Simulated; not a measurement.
# Stress against strain in ZrC

```xyz
2
Lattice="0.0000 2.3502 2.3502 2.3502 0.0000 2.3502 2.3502 2.3502 0.0000" Properties=species:S:1:pos:R:3 pbc="T T T"
Zr    2.3502    2.3502    2.3502
C     0.0000    0.0000    0.0000
```

Atoms are numbered in the order listed.

The cell comes from COD entry 1562921, which wasn't checked; take it as a given geometry.

Computed with an electronic-structure code, DFT, PBEsol, all-electron LAPW, scalar-relativistic.

Sampling and basis: a Γ-centred 15×15×15 k mesh, Fermi–Dirac smearing of 0.05 eV, basis error target 0.5 meV/atom, no spin polarisation.

The strain is applied along the Cartesian axes of the cell as listed (γ is the engineering shear, twice εxy = εyz = εzx). Fractional coordinates are held (clamped ions).

σ is the change of stress from the unstrained cell, whose pressure is -4.53 GPa (positive in compression); in σ tension is positive, so slopes are stress–strain coefficients at that pressure. In a metal the k mesh adds noise.

Only quantities that a quadratic follows smoothly over the whole series are listed; rougher ones are left out.

```csv
γ,σxy (GPa)
-0.0200,-2.97
0.0000,0.00
0.0100,1.56
0.0200,3.15
```

Question: Fit the series and read off the stiffness at zero strain.

Answer: Least-squares fits y = p0 + p1 x + p2 x² to the rows give σxy (GPa): p1 = 153, p2 = 220. So C44 (clamped ions) = 153 GPa.

Question: One run, at γ = -0.0100, is withheld. Predict its row.

Answer: The fits give -1.51; the run gave -1.51.

Cost: 5 timed runs behind this (inputs of 2 atoms) took 27 to 52 s of wall time each (median 46 s), on one thread of Intel Xeon Platinum 8375C (Ice Lake) or Intel Xeon Platinum 8488C (Sapphire Rapids). Launch command: `dft run input.yaml --threads 1 --pin off --max-ram 3072MiB --backend cpu --events-out ev --progress --plain --runs-dir out`. The hosts were shared, and the program was a development build.
